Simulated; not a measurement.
Input file for the program:

Input:
```yaml
crystal:
  lattice:
    - [3.8309313603, 0.0, 0.0]
    - [-1.9154656802, 3.3176838782, 0.0]
    - [0.0, 0.0, 12.8918619122]
  atoms:
    - { symbol: Zr, position: [0.3333333333, 0.6666666667, 0.1167488499] }
    - { symbol: Zr, position: [0.6666666667, 0.3333333333, 0.8832511501] }
    - { symbol: Zr, position: [0.6666666667, 0.3333333333, 0.6167488499] }
    - { symbol: Zr, position: [0.3333333333, 0.6666666667, 0.3832511501] }
    - { symbol: As, position: [0.0, 0.0, 0.0] }
    - { symbol: As, position: [0.0, 0.0, 0.5] }
    - { symbol: As, position: [0.3333333333, 0.6666666667, 0.75] }
    - { symbol: As, position: [0.6666666667, 0.3333333333, 0.25] }
kpoints:
  mp_grid: { grid: [12, 12, 4] }
hamiltonian:
  xc: r2scan
  pseudopotentials: { paw: { folder: ./paw }, kind: paw }
scf:
  occupations: { method: gaussian, width: 0.05 }
relax:
  f_tol: 0.01
  max_steps: 60
  cell: { stress_tol: 0.008 }
output: { eigenvalues: true }
```

Output (shortened):

```
Pseudopotential: Zr, paw, valence charge 12
Pseudopotential: As, paw, valence charge 15
Functional definition: r2SCAN
Crystal: 8 atoms, lattice volume = 163.853 Å³
Basis set: ecut = 500 eV, 4133 PW (Γ), exchange–correlation on 120×120×384 points (64 copies of the dense FFT grid, shifted against one another)
Bands: 65, of which v1, the nominal top of the filled ones, is band 54 counted from 1 (53 counted from 0)
Symmetry: 24 space group operations
Space group: P63/mmc (ITA 194), of the structure as read, at distance tolerance 5.5e-5 Å
k-points: 57 of 576
SCF 1 converged in 11 iterations: F = -36249.277833 eV  dr2 = 2.78e-9
relax step   1: F+E_penalty+E_count = -36249.27783322 eV  Δ(F+E_penalty+E_count) = +0.000e0 eV  max|allowed force component| = 2.801e-2 eV/Å  Δτ_max = 0.0000 Å  P = -0.016 GPa  Ω = 163.853 Å³  (11 SCF iters, dr2 threshold 1.00e-7 eV, accepted)
Crystal: 8 atoms, lattice volume = 163.931 Å³
Basis set: ecut = 500 eV, 4145 PW (Γ), exchange–correlation on 120×120×384 points (64 copies of the dense FFT grid, shifted against one another)
SCF 2 converged in 7 iterations: F = -36249.277265 eV  dr2 = 2.93e-8
relax step   2: F+E_penalty+E_count = -36249.27726493 eV  Δ(F+E_penalty+E_count) = +5.683e-4 eV  max|allowed force component| = 6.961e-2 eV/Å  Δτ_max = 0.0062 Å  P = -0.064 GPa  Ω = 163.931 Å³  energy of the carried Pulay correction = -2.814e-5 eV  (7 SCF …
Crystal: 8 atoms, lattice volume = 163.847 Å³
SCF 3 converged in 12 iterations: F = -36249.277935 eV  dr2 = 2.75e-13
relax step   3: F+E_penalty+E_count = -36249.27793526 eV  Δ(F+E_penalty+E_count) = -1.020e-4 eV  max|allowed force component| = 6.142e-5 eV/Å  Δτ_max = 0.0018 Å  P = -0.006 GPa  Ω = 163.847 Å³  energy of the carried Pulay correction = +2.297e-6 eV  (12 SCF iters, accepted)
Crystal: 8 atoms, lattice volume = 163.839 Å³
SCF 4 converged in 6 iterations: F = -36249.277939 eV  dr2 = 2.17e-10
relax step   4: F+E_penalty+E_count = -36249.27793879 eV  Δ(F+E_penalty+E_count) = -3.531e-6 eV  max|allowed force component| = 3.625e-4 eV/Å  Δτ_max = 0.0000 Å  P = -0.002 GPa  Ω = 163.839 Å³  energy of the carried Pulay correction = +5.161e-6 eV  (6 SCF …
Crystal: 8 atoms, lattice volume = 163.837 Å³
SCF 5 converged in 6 iterations: F = -36249.277940 eV  dr2 = 2.98e-11
relax step   5: F+E_penalty+E_count = -36249.27794000 eV  Δ(F+E_penalty+E_count) = -1.205e-6 eV  max|allowed force component| = 3.914e-6 eV/Å  Δτ_max = 0.0000 Å  P = +0.000 GPa  Ω = 163.837 Å³  energy of the carried Pulay correction = +5.775e-6 eV  (6 SCF …
Crystal: 8 atoms, lattice volume = 163.837 Å³
SCF 6 converged in 7 iterations: F = -36249.277934 eV  dr2 = 7.53e-13
relax step   6: F+E_penalty+E_count = -36249.27793436 eV  Δ(F+E_penalty+E_count) = +5.633e-6 eV  max|allowed force component| = 2.747e-6 eV/Å  Δτ_max = 0.0000 Å  P = +0.000 GPa  Ω = 163.837 Å³  stress off target by 1.51e-3 GPa  SCF on the basis re-selected at …
SCF converged after 7 iterations
Stability not checked: this state was not tested for a lower state beside it, because too few of the mixer's solves of this state at the end of the SCF gave a …
Free energy (F): -36249.277934 eV
Harris-Foulkes:  -36249.277934 eV  (|F-HF|=1.46e-11)
Internal energy: -36249.273837 eV  (E = F + TS)
E sigma→0 (E₀):  -36249.275886 eV
Entropy (-TS):   -0.004098 eV (-0.512 meV/atom)
Fermi energy:    13.789779 eV
--- Per-component energies (eV) ---
  E_band       = -1256.189239
  E_kinetic    = 1661.349383
  E_local      = -9904.355051  (includes V_loc(G=0)·N_el)
  E_nonlocal   = -1275.571007
  E_hartree    = 5103.336115
  E_xc         = -866.327786
  E_vxc        = -1129.686035  (∫ρ·V_xc dr)
  E_paw        = -20024.330120  (= ΣΔE_a)
  E_vpaw       = -878.301306  (= ΣTr[D̂ρ^β])
  E_aug_tail   = 0.000036  (compensation charges beyond the density's cutoff)
  E_vtau       = 63.702532  (kinetic-family band-sum trace: ∫τ·v_τ [+ j·A + Jᵃ·Aᵃ] dr)
  E_ewald      = -10936.886862
  E_core_change = -6.488544  (= ΣΔE_core)
  E_smearing   = -0.004098  (= −TS)
  E_closure    = 0.000000  (closes the sum)
  Σ components = -36249.277934   (vs F -36249.277934, Δ=0.00e0)
--- Forces (eV/Å), atoms counted from 1 ---
  atom   1  Zr     0.00000000     0.00000000    -0.00000275
  atom   2  Zr     0.00000000     0.00000000     0.00000275
  atom   3  Zr     0.00000000     0.00000000    -0.00000275
  atom   4  Zr     0.00000000     0.00000000     0.00000275
  atom   5  As     0.00000000     0.00000000     0.00000000
  atom   6  As     0.00000000     0.00000000     0.00000000
  atom   7  As     0.00000000     0.00000000     0.00000000
  atom   8  As     0.00000000     0.00000000     0.00000000
  max |Σ_I F_I| component: 1.16e-18 eV/Å
--- Stress (GPa, compression-positive) ---
       -0.000734       0.000000       0.000000
        0.000000      -0.000734       0.000000
        0.000000       0.000000       0.001509
  P = ⅓ Tr σ = 0.0000 GPa (0.000 kbar)
--- Band table (eV; the first three rows and the last of 57) ---
  k-point 0: bands = ["-37.6187", "-37.6075", "-37.6059", "-37.5947", "-22.7774", "-22.7774", "-22.7774", "-22.7774", "-22.7484", "-22.7484", "-22.7434", "-22.7434", "-22.7434", "-22.7434", "-22.4064", "-22.4064", "-22.4064", "-22.4064", "-22.3964", …
  k-point 1: bands = ["-37.6178", "-37.6113", "-37.6020", "-37.5956", "-22.7774", "-22.7774", "-22.7774", "-22.7774", "-22.7484", "-22.7484", "-22.7434", "-22.7434", "-22.7434", "-22.7434", "-22.4064", "-22.4064", "-22.4064", "-22.4064", "-22.3964", …
  k-point 2: bands = ["-37.6152", "-37.6152", "-37.5982", "-37.5982", "-22.7774", "-22.7774", "-22.7774", "-22.7774", "-22.7484", "-22.7484", "-22.7434", "-22.7434", "-22.7434", "-22.7434", "-22.4064", "-22.4064", "-22.4064", "-22.4064", "-22.3964", …
  k-point 56: bands = ["-37.5996", "-37.5996", "-37.5889", "-37.5889", "-22.7753", "-22.7753", "-22.7753", "-22.7753", "-22.7460", "-22.7460", "-22.7423", "-22.7423", "-22.7423", "-22.7423", "-22.4080", "-22.4080", "-22.4064", "-22.4064", "-22.3947", …
--- Relaxed structure (5 steps of the walk, 4 accepted, 1 SCFs on fresh bases) ---
  F+E_penalty+E_count = -36249.27793436 eV   max|allowed force component| = 2.747e-6 eV/Å   (the final SCF, on the basis selected at the relaxed cell)
  cell:  # Å, volume = 163.8372 Å³
    - [3.8309180140087404, 2.8867511534445618e-11, 0.0]
    - [-1.91545900702937, 3.3176723199325653, 0.0]
    - [0.0, 0.0, 12.890691778182045]
  atoms:
    - { symbol: Zr, position: [0.3333333333333333, 0.6666666666666667, 0.11660977234884295] }
    - { symbol: Zr, position: [0.6666666666666666, 0.33333333333333337, 0.883390227651157] }
    - { symbol: Zr, position: [0.6666666666666666, 0.33333333333333337, 0.6166097723488431] }
    - { symbol: Zr, position: [0.3333333333333333, 0.6666666666666667, 0.3833902276511569] }
    - { symbol: As, position: [0.0, 0.0, 0.0] }
    - { symbol: As, position: [0.0, 0.0, 0.5] }
    - { symbol: As, position: [0.3333333333333333, 0.6666666666666667, 0.75] }
    - { symbol: As, position: [0.6666666666666666, 0.33333333333333337, 0.25] }
```

Cost: around 6 core-minutes (rough) on shared cores.

Space group P6_3/mmc. The workflow started from a Materials Project entry (that database holds measured and hypothetical structures alike); the Crystallography Open Database files this formula in space group No. 194, but the cells were not matched. Whether it is the stable phase at ambient conditions was not checked. Symmetry was held in the r²SCAN relaxation; whether a distortion lowers the energy is not shown. The run is not spin-polarised. Spin–orbit coupling is left out wherever it is not named.

Potentials: the earlier of the program's two PAW sets. The files were generated under PBE; for other functionals the program regenerates the frozen cores, and for LDA and PBEsol the local potential too.

The program is a plane-wave DFT code.
